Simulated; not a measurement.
# Is this GaB2Sb3 stable against decomposition?

These are results of DFT PBE, scalar-relativistic, plane waves, PAW, not measurements. All cells share a 420 eV cutoff and Γ-centred k meshes spaced at most about 0.3 Å⁻¹ (about 0.25 or finer for metals, 2π included). No spin polarisation.

The zero of energy is the elements' standard structures at the same level; no fitted shifts are applied.

These are static total energies at zero pressure. Spin–orbit coupling, which can matter for Sb, is left out.

The competitors are the elements and 3 reference phases of this chemical system (from databases or known types: Ga3Sb, GaSb, GaSb3), relaxed at the same level; other known phases may be missing.

The candidate was reached from: Ga and B ordered on zinc blende sites.

```cif
data_structure
_symmetry_space_group_name_H-M 'P 1'
_symmetry_Int_Tables_number 1
_cell_length_a 3.9247
_cell_length_b 3.9247
_cell_length_c 9.8231
_cell_angle_alpha 90.000
_cell_angle_beta 90.000
_cell_angle_gamma 120.000
_cell_volume 131.03
loop_
_atom_site_label
_atom_site_type_symbol
_atom_site_fract_x
_atom_site_fract_y
_atom_site_fract_z
_atom_site_occupancy
Ga1 Ga 0.00000 0.00000 0.33793 1
B1 B 0.33333 0.66667 0.98723 1
B2 B 0.66667 0.33333 0.68143 1
Sb1 Sb 0.33333 0.66667 0.22044 1
Sb2 Sb 0.00000 0.00000 0.60816 1
Sb3 Sb 0.66667 0.33333 0.91482 1
```

Q: Where does it stand against these competitors?

A: Not stable. Its formation energy is 0.345 eV/atom. The lowest competing mixture at this composition is this:

```
phase      space group             source  share of atoms  ΔE_f (eV/atom)
    B                -            element          0.3333           0.000
   Sb                -            element          0.3333         -0.0015
 GaSb  F-43m (No. 216)  Materials Project          0.3333          -0.166
```

The lowest database cell of Sb (-0.0015) lies slightly below the reference, hence the non-zero entry.

The mixture lies at -0.056 eV/atom, and the candidate lies 0.40 eV/atom above it. The candidate matches no cell in the subsets of the Crystallography Open Database and the Materials Project at hand. The margin is far too high for a likely synthesis.
